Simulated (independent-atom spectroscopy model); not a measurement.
**Angle-resolved photoemission from 5.5 nm MoSe₂ on Si**

Simulated: angle-resolved photoelectron peak ratio of a uniform film on a substrate, with effective attenuation lengths from TPP-2M inelastic mean free paths (nominal band gaps) corrected for elastic scattering by the single-scattering albedo, Dirac-Hartree-Slater cross sections, magic-angle geometry in the dipole approximation. Angles are from the surface normal. Film MoSe₂ (6.7 g/cm³) on Si (2.33 g/cm³), photon energy 9251.7 eV, peaks Se 2s (film) and Si 1s (substrate).

Attenuation lengths: 9.14 nm for the film peak in the film, 8.93 nm for the substrate peak in the film and 12.1 nm in the substrate.

The ratio is R = R∞·[1 − exp(−d/(L_f cos θ))]/exp(−d/(L_s cos θ)), with L_f and L_s the first two lengths and R∞ = 0.7610 the ratio of the bulk signals, which holds the third.

```
emission angle (°)  film/substrate ratio
                 0                 0.637
                10                 0.650
                20                 0.693
                30                 0.776
                40                 0.925
                45                  1.04
                50                  1.21
                55                  1.45
```
